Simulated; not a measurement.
Two states of MnSb

```xyz
4
Lattice="5.6280 2.8140 2.8140 2.8140 5.6280 2.8140 2.8140 2.8140 5.6280" Properties=species:S:1:pos:R:3 pbc="T T T"
Mn    0.0000    0.0000    0.0000
Mn    5.6280    5.6280    5.6280
Sb    2.8140    2.8140    2.8140
Sb    8.4420    8.4420    8.4420
```

Single point with r2SCAN. Cutoff 500 eV, PAW datasets, 6×6×6 Γ-centred k mesh, fermi-dirac filling (width 0.1 eV).

State A: Mn1 up, Mn2 down (collinear spin). State B: Mn1 up, Mn2 up (collinear spin).

Problem. Which state is lower, and how do they differ?

Solution. State B is lower by 184.3 meV an atom at zero smearing; in free energy at this smearing B lies -176.7 meV an atom from A.

```csv
state,free energy (meV/atom),largest moment in a small sphere (μB),net moment (μB/cell),gap on mesh (eV),pressure (GPa),largest force (eV/Å)
A,176.7,3.99,0.00,metal,0.4,0.00
B,0.0,4.13,8.02,metal,0.1,0.00
```

Origin: a known structure type with other elements, at an estimated volume, so it need not be a known compound. Caveats: the k mesh is coarse if the cell is a metal.

Of two timed runs behind this (inputs of 4 atoms), the shorter took 1.7 min of wall time and the longer 2 min, on one thread (processor not recorded). The program was a development build.
